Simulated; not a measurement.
The end point of a relaxation of Ru. Space group P6₃/mmc (No. 194), AFLOW prototype A_hP4_194_f (as in C). Computed with PBE (plane waves to 420 eV, PAW, scalar-relativistic).

```cif
data_Ru4
_chemical_formula_sum 'Ru4'
_space_group_name_H-M_alt 'P63/mmc'
_space_group_IT_number 194
_space_group_name_Hall '-P 6c 2c'
_cell_length_a 3.72142
_cell_length_b 3.72142
_cell_length_c 6.74274
_cell_angle_alpha 90.000
_cell_angle_beta 90.000
_cell_angle_gamma 120.000
loop_
_atom_site_label
_atom_site_type_symbol
_atom_site_symmetry_multiplicity
_atom_site_Wyckoff_symbol
_atom_site_fract_x
_atom_site_fract_y
_atom_site_fract_z
_atom_site_occupancy
Ru1 Ru 4 f 0.33333 0.66667 0.06862 1
```

```yaml
volume_per_atom: 20.22 Å³
density: 8.30 g/cm³
band_gap: no gap (metallic)
Density of states at the Fermi level: about 0.75 states/eV/atom (0.05 eV Fermi–Dirac broadening, 14×14×7 k-mesh)
shortest_distances: Ru–Ru 2.34 Å
k-mesh: 14×14×7
```

Band energies at high-symmetry points (eV from the Fermi level; labels of this space group; no spin-orbit coupling), from −5 eV up to 1.4 eV:

| point | energies |
|---|---|
| Γ | -4.13 -4.13 -4.04 -4.04 -3.94 -3.35 -3.25 -3.25 -3.20 -3.20 -2.80 -1.51 -0.93 -0.16 -0.16 0.28 0.28 |
| M | -4.78 -4.51 -3.83 -3.75 -3.74 -3.35 -3.18 -2.97 -2.62 -2.44 -2.07 -1.42 -1.24 -1.10 -0.29 -0.24 -0.21 1.04 1.05 |
| K | -4.67 -4.48 -4.48 -4.09 -3.28 -2.73 -2.73 -2.48 -2.48 -2.46 -1.55 -1.55 -1.48 -1.48 -1.38 -0.56 1.08 |
| A | -4.67 -4.67 -3.84 -3.84 -3.84 -3.84 -3.56 -3.56 -3.56 -3.56 -3.26 -3.26 -1.51 -1.51 0.27 0.27 0.27 0.27 |
| L | -4.24 -4.24 -3.90 -3.90 -3.53 -3.53 -3.27 -3.27 -2.48 -2.48 -2.31 -2.31 -0.99 -0.99 -0.54 -0.54 0.98 0.98 |
| H | -4.44 -4.44 -3.88 -3.88 -3.48 -3.48 -2.71 -2.71 -2.35 -2.35 -2.27 -2.27 -1.32 -1.32 -0.69 -0.69 1.37 1.37 1.41 1.41 |

The run was not spin-polarised, so it doesn't tell whether this cell would be magnetic.

The run could not lower the symmetry of its start; a shaken copy of this end point relaxes with PBE to P6₃/mmc (No. 194), 1.20 eV/atom lower.

The relaxed structure here is a generated cell of Ru: the first start was made by placing the elements on the sites of a structure type, and the end was not matched to a known phase here, so it may be hypothetical. A known form of Ru has the same space group but another cell.
